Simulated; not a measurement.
NaH:
```
NaH
1.0
    0.00000     2.39721     2.39721
    2.39721     0.00000     2.39721
    2.39721     2.39721     0.00000
Na H
1 1
Cartesian
  0.00000   0.00000   0.00000
  2.39721   2.39721   2.39721
```

Relaxed with r²SCAN.

Decompose the optical modes at the zone centre into irreducible representations, and say which are infrared and Raman allowed.

Point group m-3m: Γ_opt = T1u. Infrared: T1u. Raman: none.

Assign frequencies (DFPT, DFT-r²SCAN with PAW potentials; without the LO–TO term).

T1u 541 cm⁻¹.

Space group Fm-3m (rock salt). Symmetry was held in the r²SCAN relaxation; phonons on a q-mesh show no instability.

Potentials: the later of the program's two PAW sets.
